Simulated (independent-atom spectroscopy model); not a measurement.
Simulated ion backscattering from a thin film (Rutherford cross sections with L'Ecuyer screening, mean atomic weights, no energy loss or resonances); ideal resolution, and atoms about as light as the ion give no peak. Conditions: 1.5 MeV ⁴He ions, scattering angle 170°.

Problem. Which composition gives this spectrum?

```
energy (keV)  relative intensity
        1194                68.6
        1294                13.1
        1357               100.0
```

In this model the signal per atom, relative to the largest, is 0.229 for the peak at 1194, 0.525 for the peak at 1294, 1.00 for the peak at 1357.

A. Tb₄Ga₁₂Ag
B. TbGa₂Ag
C. TbGaAg
D. Tb₃Ga₈Ag₃

Solution. A. Assignments: 1194 Ga, 1294 Ag, 1357 Tb. Intensity over signal per atom gives Ga 68.6/0.229 ≈ 300, Ag 13.1/0.525 ≈ 25, Tb 100.0/1.00 ≈ 100, in the ratio 12 : 1 : 4.
